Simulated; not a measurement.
NaCl (rock salt, space group No. 225), a = 5.6960 Å, b = 5.6960 Å, c = 5.6960 Å, α = 90.00°, β = 90.00°, γ = 90.00°; the cell used has 2 atoms.

This is the PBE-relaxed structure.

**Question.** All from the unnamed program at the PBE level (PAW), unless another level is named. Predict the formation energy from the elements (no fitted shifts).

**Answer.** -1.82 eV/atom.

**Question.** And the weight of the valence-edge state by species (Voronoi cells)?

**Answer.** Cl 95 %, Na 5 %.

**Question.** Predict the weight of the conduction-edge state by species (Voronoi cells).

**Answer.** Na 58 %, Cl 42 %.

Space group Fm-3m (rock salt). Symmetry was held in the PBE relaxation. The references are the lowest solids computed at this level, not always the standard phases (solids in place of the gases).

Potentials: the earlier of the program's two PAW sets.
